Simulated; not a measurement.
A run. Input:

Input:
```yaml
crystal:
  lattice:
    - [6.9018970162, 1.9199188873, 0.0]
    - [-6.9018970162, 1.9199188873, 0.0]
    - [-0.7452950799, 0.0, 6.2823316472]
  atoms:
    - { symbol: Si, position: [0.0553051334, 0.9446948666, 0.8733499044] }
    - { symbol: Si, position: [0.9446948666, 0.0553051334, 0.1266500956] }
    - { symbol: Si, position: [0.5590819571, 0.4409180429, 0.6532978477] }
    - { symbol: Si, position: [0.4409180429, 0.5590819571, 0.3467021523] }
    - { symbol: Si, position: [0.2125320169, 0.7874679831, 0.0569957629] }
    - { symbol: Si, position: [0.7874679831, 0.2125320169, 0.9430042371] }
    - { symbol: Si, position: [0.7270401243, 0.2729598757, 0.5857332296] }
    - { symbol: Si, position: [0.2729598757, 0.7270401243, 0.4142667704] }
kpoints:
  mp_grid: { grid: [8, 8, 5] }
  band_path:
    path:
      - [[0.0, 0.0, 0.0], [0.2696172637, 0.2696172637, 0.0]]  # Γ-C
      - [[-0.2696172637, 0.7303827363, 0.0], [-0.5, 0.5, 0.0], [0.0, 0.0, 0.0], [-0.5, 0.5, 0.5], [-0.2645746718, 0.7354253282, 0.5]]  # C_2-Y_2-Γ-M_2-D
      - [[0.2645746718, 0.2645746718, 0.5], [0.0, 0.0, 0.5], [0.0, 0.0, 0.0]]  # D_2-A-Γ
      - [[0.0, 0.5, 0.5], [0.0, 0.0, 0.0], [0.0, 0.5, 0.0]]  # L_2-Γ-V_2
      - [VBM, CBM]
    npoints: 12
basis: { xc_grid: 2 }
hamiltonian:
  xc: pbesol
  pseudopotentials: { kind: paw }
scf:
  n_extra_bands: 16
  convergence: { dr2_threshold: 0.0000000001 }
  occupations: { method: fixed }
checkpoint: { write: static.run }
output:
  forces: true
  stress: true
  eigenvalues: true
  cutoff_correction: 700 eV
  dos:
    e_range: [-15.0, 12.0]
    de: 0.05
    nscf_kmesh: { grid: [11, 11, 7] }
    projected: { site_lists: { cell: [Si] } }
```

Output (shortened):

```
Pseudopotential: Si, paw, valence charge 4
Functional definition: PBEsol
Crystal: 8 atoms, lattice volume = 166.495 Å³
Basis set: ecut = 420 eV, 3253 PW (Γ), exchange–correlation on 96×96×90 points (8 copies of the dense FFT grid, shifted against one another)
Bands: 32, of which v1, the nominal top of the filled ones, is band 16 counted from 1 (15 counted from 0)
Symmetry: 4 space group operations
Space group: C2/m (ITA 12), of the structure as read, at distance tolerance 5.5e-5 Å
k-points: 93 of 320
SCF iter   1: F=—  HF=-4971.375951 eV  |F-HF|=—  |Δ(HF+E_count)|=         —  Δρ=2.76e-3  dr2=1.91e-2  ethr=1.77e-3  ⟨swp⟩=4.3  Hψ=12169  notcnv=0  defer=1274
preconditioner: auto → Resta (q_TF=auto, 2.073 Å⁻¹)
SCF iter   2: F=—  HF=-4971.373102 eV  |F-HF|=—  |Δ(HF+E_count)|=   2.85e-3  Δρ=1.44e-3  dr2=5.13e-3  ethr=5.96e-5  ⟨swp⟩=2.5  Hψ=4813  notcnv=0  defer=1297
SCF iter   3: F=—  HF=-4971.371918 eV  |F-HF|=—  |Δ(HF+E_count)|=   1.18e-3  Δρ=1.65e-4  dr2=8.77e-5  ethr=1.60e-5  ⟨swp⟩=2.5  Hψ=3510  notcnv=0  defer=1302
SCF iter   4: F=—  HF=-4971.371950 eV  |F-HF|=—  |Δ(HF+E_count)|=   3.18e-5  Δρ=5.32e-5  dr2=6.12e-6  ethr=2.74e-7  ⟨swp⟩=2.5  Hψ=3583  notcnv=0  defer=1191
SCF iter   5: F=—  HF=-4971.371953 eV  |F-HF|=—  |Δ(HF+E_count)|=   3.47e-6  Δρ=1.43e-5  dr2=5.95e-7  ethr=1.91e-8  ⟨swp⟩=2.1  Hψ=3112  notcnv=0  defer=889
SCF iter   6: F=—  HF=-4971.371928 eV  |F-HF|=—  |Δ(HF+E_count)|=   2.54e-5  Δρ=2.98e-6  dr2=2.12e-8  ethr=1.86e-9  ⟨swp⟩=2.2  Hψ=3289  notcnv=0  defer=867
SCF iter   7: F=—  HF=-4971.371928 eV  |F-HF|=—  |Δ(HF+E_count)|=   4.27e-8  Δρ=6.14e-7  dr2=1.32e-9  ethr=6.64e-11  ⟨swp⟩=2.0  Hψ=3551  notcnv=0  defer=867
SCF iter   8: F=—  HF=-4971.371928 eV  |F-HF|=—  |Δ(HF+E_count)|=   1.38e-9  Δρ=1.84e-7  dr2=1.25e-10  ethr=1.00e-12  ⟨swp⟩=14.6  Hψ=22557  notcnv=0
SCF iter   9: F=-4971.371928 eV  HF=-4971.371928 eV  |F-HF|=1.82e-12  |Δ(HF+E_count)|=  4.55e-11  Δρ=4.35e-8  dr2=6.60e-12  ethr=1.00e-12  ⟨swp⟩=4.0  Hψ=7806  notcnv=0
SCF 1 converged in 9 iterations: F = -4971.371928 eV  dr2 = 6.60e-12
NSCF: frozen V_eff on 68 k-points
NSCF: frozen V_eff on 68 k-points
NSCF: frozen V_eff on 68 k-points
NSCF: frozen V_eff on 68 k-points
NSCF: frozen V_eff on 55 k-points
NSCF: frozen V_eff on 24 k-points
NSCF: frozen V_eff on 30 k-points
NSCF: frozen V_eff on 21 k-points
NSCF: frozen V_eff on 15 k-points
NSCF: frozen V_eff on 10 k-points
NSCF: frozen V_eff on 10 k-points
NSCF: frozen V_eff on 4 k-points
NSCF: frozen V_eff on 10 k-points
NSCF: frozen V_eff on 4 k-points
NSCF: frozen V_eff on 3 k-points
NSCF: frozen V_eff on 2 k-points
NSCF: frozen V_eff on 125 k-points
NSCF: frozen V_eff on 234 k-points
SCF converged after 9 iterations
Free energy (F): -4971.371928 eV
Harris-Foulkes:  -4971.371928 eV  (|F-HF|=1.82e-12)
Internal energy: -4971.371928 eV  (E = F + TS)
E sigma→0 (E₀):  -4971.371928 eV
Estimated correction to a cutoff of 700 eV: -0.002843 eV
Fermi energy:    5.986570 eV
--- Per-component energies (eV) ---
  E_band       = 22.681910
  E_kinetic    = 321.888266
  E_local      = -282.044029  (includes V_loc(G=0)·N_el)
  E_nonlocal   = 208.320015
  E_hartree    = 84.154870
  E_xc         = -437.117157
  E_vxc        = -374.197925  (∫ρ·V_xc dr)
  E_paw        = -3991.406203  (= ΣΔE_a)
  E_vpaw       = -19.594212  (= ΣTr[D̂ρ^β])
  E_aug_tail   = 0.000048  (compensation charges beyond the density's cutoff)
  E_ewald      = -875.420223
  E_core_change = 0.252485  (= ΣΔE_core)
  E_smearing   =  0.000000  (= −TS)
  E_closure    = 0.000000  (closes the sum)
  Σ components = -4971.371928   (vs F -4971.371928, Δ=0.00e0)
  [band-id]    e_kinetic+e_local+e_nonlocal+2·e_hartree+e_vxc+e_vpaw+e_augmentation_tail = 22.681902   (vs E_band 22.681910, Δ=-8.09e-6)
--- Forces (eV/Å), atoms counted from 1 ---
  atom   1  Si     0.00061467     0.00000000    -0.00125993
  atom   2  Si    -0.00061467     0.00000000     0.00125993
  atom   3  Si    -0.00022764     0.00000000     0.00162791
  atom   4  Si     0.00022764     0.00000000    -0.00162791
  atom   5  Si     0.00136915     0.00000000    -0.00083763
  atom   6  Si    -0.00136915     0.00000000     0.00083763
  atom   7  Si     0.00133817     0.00000000    -0.00127480
  atom   8  Si    -0.00133817     0.00000000     0.00127480
  max |Σ_I F_I| component: 4.34e-19 eV/Å
--- Stress (GPa, compression-positive) ---
       -0.003092       0.000000       0.002844
        0.000000       0.007619       0.000000
        0.002844       0.000000      -0.002975
  P = ⅓ Tr σ = 0.0005 GPa (0.005 kbar)
--- Band table (eV; the first three rows and the last of 93) ---
  k-point 0: bands = ["-6.2552", "-3.9860", "-3.7894", "-3.2115", "-1.3492", "-0.8200", "0.6638", "1.3902", "2.4618", "3.1478", "3.6740", "4.8033", "5.0974", "5.2120", "5.6068", "5.9866", "6.4101", "7.3840", "7.5881", "7.8541", "8.1543", "8.3854", "8.9890", …
  k-point 1: bands = ["-6.1327", "-4.3741", "-3.8941", "-2.9499", "-1.4397", "-0.5832", "0.9343", "1.1653", "3.2305", "3.2384", "3.7345", "4.2495", "4.6613", "4.8675", "5.3807", "5.5491", "6.5203", "7.4115", "7.7813", "8.0547", "8.3845", "8.5589", "9.0216", …
  k-point 2: bands = ["-5.7863", "-5.1058", "-3.6671", "-3.0807", "-1.2130", "-0.6856", "1.2830", "2.1821", "2.9202", "3.4638", "3.5266", "3.7993", "4.3410", "4.5572", "4.9922", "5.1793", "6.7347", "7.3019", "7.6886", "8.3321", "8.3810", "8.7045", "9.0867", …
  k-point 92: bands = ["-5.5116", "-5.0732", "-4.2211", "-3.6368", "-0.2434", "0.8400", "1.2480", "1.4000", "2.5441", "3.2682", "3.3730", "3.7812", "3.8185", "4.3964", "4.7754", "5.2246", "6.1896", "7.1590", "7.2912", "8.2755", "8.8197", "9.0282", "9.0472", …
```

Cost: around 3 core-minutes (rough) on shared cores.

The first step of the workflow began from a Materials Project structure, measured or hypothetical; the Crystallography Open Database copy checked does not list it. It is not the phase usual at ambient conditions (space group No. 227). The cell was relaxed with PBEsol under the symmetry of its start; its stability against distortions is not shown here.

Potentials: the later of the program's two PAW sets.

The program is a plane-wave DFT code.
